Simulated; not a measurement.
Task: Free-standing sheets of PtSe2, 1T layer and Ge2H, hydrogen-terminated lonsdaleite (0001) sheet of 2 bilayers layer are relaxed with the unnamed program at the r²SCAN+D4 level (PAW), and their levels computed with HSE06. Aligned at the vacuum level, what band offsets and what type of junction result?

Result: PtSe2: VBM -6.09, CBM -4.16 eV; Ge2H: VBM -4.76, CBM -3.54 eV. Valence offset 1.33 eV (Ge2H higher), conduction offset 0.63 eV (PtSe2 lower): type II (staggered).

Mismatch of the primitive lattice constants: 3.690 against 3.989 Å, 7.5 %.

Natural alignment of Kohn–Sham levels: no interface dipole, strain or quasiparticle shift.

All cells were relaxed under the symmetry of their starts (and spin orders); stability against distortions was not tested throughout. Rows with no word on spin ran without spin polarisation. Scalar-relativistic: spin–orbit coupling is off unless named, which matters more the heavier the elements. Constructed layers (a layer type filled with these elements): Ge2H, hydrogen-terminated lonsdaleite (0001) sheet of 2 bilayers layer.

Potentials: the later of the program's two PAW sets.

Edges and masses are those of Kohn–Sham bands, whose gap is no quasiparticle gap.
